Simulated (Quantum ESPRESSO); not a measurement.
```
MgZn3S4
1.0
    5.45480     0.00000     0.00000
    0.00000     5.45480     0.00000
    0.00000     0.00000     5.45480
Mg Zn S
1 3 4
Direct
  0.50000   0.50000   0.50000
  0.00000   0.00000   0.50000
  0.50000   0.00000   0.00000
  0.00000   0.50000   0.00000
  0.75633   0.75633   0.24367
  0.75633   0.24367   0.75633
  0.24367   0.24367   0.24367
  0.24367   0.75633   0.75633
```
The geometry is a computed Materials Project entry, not a measured one. It is MgZn3S4 in P-43m; whether this form has been observed was not checked. Stability against distortions was not tested.

With PBE (a modified build of Quantum ESPRESSO; gradients by PAW reconstruction on its ground state; JTH PAW datasets, 20 Ha):

| quantity | PBE |
|---|---|
| Vzz S (a.u.) | -0.489 |

Cores are frozen. Against all-electron runs on small test molecules, this scheme's |Vzz| missed by +4 % on Zn, −3 % on S. The structure is static (0 K, no zero-point motion).

What does the LDA, on its own JTH datasets and the same geometry, give?


| quantity | LDA | LDA − PBE |
|---|---|---|
| Vzz S (a.u.) | -0.506 | -0.017 |

As single numbers, gradients under 0.02 a.u. lie near what cutoff and mesh leave (some 0.003 a.u. in our sweeps).
